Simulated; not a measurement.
BN (wurtzite, P6_3mc) at seven volumes, DFT-LDA with PAW potentials, shape and atoms relaxed at each. One row is withheld.

```
V (Å³/atom)  P (GPa)  gap on the k-mesh (eV)
-----------  -------  ----------------------
5.237          44.95                    4.70
5.410          27.81                    4.78
5.583          12.92                    4.86
5.755          -0.01                    4.93
5.928         -11.27                    4.99
6.100         -21.06                    5.05
6.273              ?                       ?
```

Q: Fit the shown pressures and predict the withheld one.

A: P = (3/2)B₀(x^(7/2) − x^(5/2))[1 + (3/4)(B′ − 4)(x − 1)] with x = (V₀/V)^(2/3). Least squares on the six rows gives V₀ = 5.755 Å³/atom, B₀ = 402 GPa, B′ = 3.61. At V = 6.273, x = 0.9442 and P = -29.64 GPa. The run itself gave -29.58 GPa.

Q: Do the same for the gap.

A: A parabola in y = ln(V/V₀) gives E_g = 4.93 + (2.2)y + (-2)y² eV; at y = 0.0862 that is 5.10 eV. The run gave 5.10 eV.

The LDA relaxation kept the symmetry of its start; phonons on a q-mesh show no instability.

Potentials: the later of the program's two PAW sets.
